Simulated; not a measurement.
**Vacancy hop by nudged elastic band: Ga$_{2}$S$_{3}$**

Launch command:

```bash
dft run input.yaml --threads 4 --pin off --max-ram 8192MiB --backend cpu --events-out ev --progress --plain --runs-dir out
```

The input file (plane waves):

```yaml
crystal:
  lattice:
    - [-2.9e-07, 6.418523, -1.7e-07]
    - [11.14785629, -6.4185225, 1.7e-07]
    - [3.647287, 0.0, -6.029517]
  atoms:
    - { symbol: Ga, position: [0.44400125, 0.04244255, 0.87042659] }
    - { symbol: Ga, position: [0.63513871, 0.04023901, 0.3771041] }
    - { symbol: Ga, position: [0.12963857, 0.1997104, 0.88035703] }
    - { symbol: Ga, position: [0.26410331, 0.19977662, 0.38805035] }
    - { symbol: S, position: [0.08187846, 0.49670367, 0.01500919] }
    - { symbol: S, position: [0.91087941, 0.494091, 0.51419644] }
    - { symbol: S, position: [0.25040937, 0.33647417, 0.49582613] }
    - { symbol: S, position: [0.42968082, 0.33834365, 0.00208518] }
    - { symbol: S, position: [0.76032256, 0.17367154, 0.99262887] }
    - { symbol: S, position: [0.58744106, 0.17236037, 0.48840101] }
    - { symbol: Ga, position: [0.44151132, 0.5403855, 0.87484858] }
    - { symbol: Ga, position: [0.63849217, 0.54356459, 0.37401876] }
    - { symbol: Ga, position: [0.12779007, 0.70205718, 0.88075014] }
    - { symbol: Ga, position: [0.27281832, 0.69850458, 0.38774999] }
    - { symbol: S, position: [0.08050212, 0.9936838, 0.01691118] }
    - { symbol: S, position: [0.90999287, 0.99334622, 0.52075755] }
    - { symbol: S, position: [0.23862216, 0.83382487, 0.50459851] }
    - { symbol: S, position: [0.75838023, 0.66958268, 0.99803489] }
    - { symbol: S, position: [0.58579798, 0.67057759, 0.49390151] }
kpoints:
  mp_grid: { grid: [3, 2, 2] }
magnetization:
  spin_polarized: false
scf:
  occupations: { method: fermi_dirac, width: 0.05 }
hamiltonian:
  pseudopotentials: { kind: paw }
  xc: pbe
basis:
  ecutwfc: 420
neb:
  images: 3
  relax_end_points: true
  climbing: true
  f_tol: 0.05
  max_iterations: 40
  order_check: false
  final_atoms:
    - { symbol: Ga, position: [0.44400125, 0.04244255, 0.87042659] }
    - { symbol: Ga, position: [0.63513871, 0.04023901, 0.3771041] }
    - { symbol: Ga, position: [0.12963857, 0.1997104, 0.88035703] }
    - { symbol: Ga, position: [0.26410331, 0.19977662, 0.38805035] }
    - { symbol: S, position: [0.43515411, 0.84044717, -0.00276086] }
    - { symbol: S, position: [0.91087941, 0.494091, 0.51419644] }
    - { symbol: S, position: [0.25040937, 0.33647417, 0.49582613] }
    - { symbol: S, position: [0.42968082, 0.33834365, 0.00208518] }
    - { symbol: S, position: [0.76032256, 0.17367154, 0.99262887] }
    - { symbol: S, position: [0.58744106, 0.17236037, 0.48840101] }
    - { symbol: Ga, position: [0.44151132, 0.5403855, 0.87484858] }
    - { symbol: Ga, position: [0.63849217, 0.54356459, 0.37401876] }
    - { symbol: Ga, position: [0.12779007, 0.70205718, 0.88075014] }
    - { symbol: Ga, position: [0.27281832, 0.69850458, 0.38774999] }
    - { symbol: S, position: [0.08050212, 0.9936838, 0.01691118] }
    - { symbol: S, position: [0.90999287, 0.99334622, 0.52075755] }
    - { symbol: S, position: [0.23862216, 0.83382487, 0.50459851] }
    - { symbol: S, position: [0.75838023, 0.66958268, 0.99803489] }
    - { symbol: S, position: [0.58579798, 0.67057759, 0.49390151] }
```

Origin of the cell: a database entry, scaled a little.

The cell is 1×2×1 cells of Ga2S3 with one S taken out; atom 5 (S) hops into the empty site, 3.77 Å away before the end points are relaxed. All atoms were shaken by about 0.02 Å first.

Output (shortened):

```
SCF iter   1: F=—  HF=-40196.669522 eV  Δρ=2.02e-3  dr2=4.12e-2  defer=6
SCF iter   2: F=—  HF=-40196.665387 eV  Δρ=1.16e-3  dr2=1.12e-2  defer=56
SCF iter   3: F=—  HF=-40196.664253 eV  Δρ=3.42e-4  dr2=1.31e-3  defer=56
[… 3 lines left out …]
SCF iter   7: F=—  HF=-40196.664096 eV  Δρ=8.72e-6  dr2=5.62e-7  defer=57
SCF iter   8: F=—  HF=-40196.664097 eV  Δρ=3.68e-6  dr2=1.16e-7
SCF iter   9: F=-40196.664097 eV  HF=-40196.664097 eV  Δρ=1.73e-6  dr2=2.16e-8
NEB iter   1: max|band force component| = 2.858e2 eV/Å  barrier→ = 88.2874 eV  barrier← = 88.6174 eV  Δτ_max = 0.1988 Å  (55 SCF iters)
NEB iter   2: max|band force component| = 9.329e1 eV/Å  barrier→ = 30.9897 eV  barrier← = 31.3196 eV  Δτ_max = 0.1978 Å  (31 SCF iters)
NEB iter   3: max|band force component| = 6.047e1 eV/Å  barrier→ = 18.3942 eV  barrier← = 18.7241 eV  Δτ_max = 0.2000 Å  (28 SCF iters)
NEB iter   4: max|band force component| = 2.350e1 eV/Å  barrier→ = 7.6547 eV  barrier← = 7.9846 eV  Δτ_max = 0.1923 Å  (28 SCF iters)
NEB iter   5: max|band force component| = 1.123e1 eV/Å  barrier→ = 4.2127 eV  barrier← = 4.5427 eV  Δτ_max = 0.2000 Å  (28 SCF iters)
NEB iter   6: max|band force component| = 4.511e0 eV/Å  barrier→ = 2.5629 eV  barrier← = 2.8928 eV  Δτ_max = 0.2000 Å  (28 SCF iters)
NEB iter   7: max|band force component| = 3.092e0 eV/Å  barrier→ = 2.2602 eV  barrier← = 2.5902 eV  Δτ_max = 0.2000 Å  (27 SCF iters)
NEB iter   8: max|band force component| = 1.122e0 eV/Å  barrier→ = 2.2211 eV  barrier← = 2.5511 eV  Δτ_max = 0.1003 Å  (27 SCF iters)
NEB iter   9: max|band force component| = 5.808e-1 eV/Å  barrier→ = 1.8696 eV  barrier← = 2.1996 eV  Δτ_max = 0.1015 Å  (25 SCF iters)
NEB iter  10: max|band force component| = 5.045e-1 eV/Å  barrier→ = 1.8109 eV  barrier← = 2.1409 eV  Δτ_max = 0.0977 Å  (24 SCF iters)
[… 8 lines left out …]
NEB iter  19: max|band force component| = 1.850e-1 eV/Å  barrier→ = 2.1773 eV  barrier← = 2.5072 eV  CI = image 3  Δτ_max = 0.0461 Å  (26 SCF iters)
NEB iter  20: max|band force component| = 1.329e-1 eV/Å  barrier→ = 2.1668 eV  barrier← = 2.4967 eV  CI = image 3  Δτ_max = 0.1953 Å  (23 SCF iters)
NEB iter  21: max|band force component| = 1.657e-1 eV/Å  barrier→ = 2.1579 eV  barrier← = 2.4879 eV  CI = image 3  Δτ_max = 0.0986 Å  (25 SCF iters)
NEB iter  22: max|band force component| = 1.855e-1 eV/Å  barrier→ = 2.1560 eV  barrier← = 2.4859 eV  CI = image 3  Δτ_max = 0.0987 Å  (23 SCF iters)
NEB iter  23: max|band force component| = 1.849e-1 eV/Å  barrier→ = 2.1555 eV  barrier← = 2.4855 eV  CI = image 3  Δτ_max = 0.0983 Å  (24 SCF iters)
NEB iter  24: max|band force component| = 1.063e-1 eV/Å  barrier→ = 2.1550 eV  barrier← = 2.4849 eV  CI = image 3  Δτ_max = 0.0890 Å  (23 SCF iters)
NEB iter  25: max|band force component| = 6.200e-2 eV/Å  barrier→ = 2.1548 eV  barrier← = 2.4847 eV  CI = image 3  Δτ_max = 0.0247 Å  (23 SCF iters)
NEB iter  26: max|band force component| = 5.289e-2 eV/Å  barrier→ = 2.1548 eV  barrier← = 2.4847 eV  CI = image 3  Δτ_max = 0.0485 Å  (21 SCF iters)
NEB iter  27: max|band force component| = 5.372e-2 eV/Å  barrier→ = 2.1548 eV  barrier← = 2.4847 eV  CI = image 3  Δτ_max = 0.0144 Å  (21 SCF iters)
NEB iter  28: max|band force component| = 1.899e-2 eV/Å  barrier→ = 2.1547 eV  barrier← = 2.4847 eV  CI = image 3  Δτ_max = 0.0000 Å  (18 SCF iters)
--- NEB band (5 images, 28 band iterations, 728 SCF iterations, 194 more in tests of the images' electronic states and relaxations of end points) ---
  forward barrier  = 2.154732 eV
  backward barrier = 2.484694 eV
  lagrangian_above_aufbau_ev (what the smearing adds, to first order; not taken off the barriers): saddle image -0.034590 eV, end points -0.000000 and -0.000000 eV
  climbing image's point = of an order that was not read
  energies are F+E_penalty+E_count in eV, relative to image 0
  image     s (Å)  Δ vs image 0  max|band force component| (eV/Å)
      0    0.0000      0.000000                                 —
      1    2.0617      1.224194                          1.899e-2
      2    4.1233      1.137590                          1.765e-2
  *   3    6.1852      2.154732                          5.176e-3
      4    8.1113     -0.329962                                 —
```

The converged band:

| image | path over all atoms (Å) | ΔF (eV) | S x | y | z (Å) |
| --- | --- | --- | --- | --- | --- |
| 0 | 0.00 | 0.000 | 5.94 | -2.71 | 0.23 |
| 1 | 2.06 | 1.224 | 6.89 | -2.23 | -0.43 |
| 2 | 4.12 | 1.138 | 8.00 | -1.62 | -0.21 |
| 3 | 6.19 | 2.155 | 8.64 | -2.13 | -0.12 |
| 4 | 8.11 | -0.330 | 9.32 | -2.55 | 0.05 |

Highest image (3), forces in eV/Å:

```xyz
19
Lattice="0.000 6.419 0.000 11.148 -6.419 0.000 3.647 0.000 -6.030" Properties=species:S:1:pos:R:3:forces:R:3 pbc="T T T" image=3
Ga    3.411    2.492   -5.036   -0.005   -0.004    0.002
Ga    1.732    3.780   -2.107    0.001    0.002    0.002
Ga    5.345   -0.524   -5.242   -0.001    0.000    0.001
Ga    3.581    0.369   -2.197   -0.002    0.002    0.001
S     8.640   -2.129   -0.117   -0.009    0.000    0.001
S     7.543    2.742   -3.609   -0.002    0.001   -0.001
S     5.599   -0.593   -2.936    0.004    0.001    0.001
S     3.743    0.236    0.068    0.000   -0.003   -0.001
S     5.268    3.661   -5.834    0.002    0.002   -0.002
S     3.721    2.644   -2.712    0.001   -0.002    0.000
Ga    9.578   -0.938   -5.507    0.000    0.004    0.000
Ga    7.461    0.784   -2.543    0.001    0.002   -0.002
Ga   11.854   -4.048   -5.061    0.007    0.002   -0.001
Ga    9.028   -2.593   -2.374    0.001   -0.003    0.001
S    11.055   -5.903   -0.044    0.001    0.001   -0.001
S    12.964   -0.640   -3.100    0.002   -0.001    0.000
S    11.080   -3.823   -2.886   -0.001   -0.001   -0.003
S    10.477    1.175   -6.352    0.002    0.001    0.003
S     9.377   -0.446   -3.080   -0.001   -0.002   -0.001
```

Barrier of this path: 2.15 eV forwards, 2.48 eV backwards, after 28 band iterations.

Caveats: the k mesh is coarse if the cell is a metal; a small cell with a neutral vacancy and no spin, whose shape can make like sites unlike; the cell is held at a rescaled volume, and strain moves barriers; the hop was drawn among near neighbours and need not be the easiest path; few images and a loose tolerance, and neither the top nor the ends were tested for their order; another atom moves far along the path; the path has more than one hump.

The run took 20 min on 4 threads of AMD EPYC 7R43 64-Core Processor (Zen 3) (shared host), peak memory 2.2 GiB, from the program's own first density.
